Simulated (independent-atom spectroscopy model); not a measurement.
# Angle-resolved photoemission from 2.3 nm In₂O₃ on GaAs

Calculated: angle-resolved photoelectron peak ratio of a uniform film on a substrate, with effective attenuation lengths from TPP-2M inelastic mean free paths (nominal band gaps) corrected for elastic scattering by the single-scattering albedo, Dirac-Hartree-Slater cross sections, magic-angle geometry in the dipole approximation. Angles are from the surface normal. Film In₂O₃ (7.07 g/cm³) on GaAs (5.32 g/cm³), photon energy 5414.7 eV, peaks In 2p3/2 (film) and As 2p3/2 (substrate).

Attenuation lengths: 2.30 nm for the film peak in the film, 5.00 nm for the substrate peak in the film and 6.23 nm in the substrate.

The ratio is R = R∞·[1 − exp(−d/(L_f cos θ))]/exp(−d/(L_s cos θ)), with L_f and L_s the first two lengths and R∞ = 2.819 the ratio of the bulk signals, which holds the third.

```csv
emission angle (°),film/substrate ratio
0,2.83
10,2.87
20,3.02
30,3.29
40,3.75
45,4.09
50,4.55
55,5.19
```
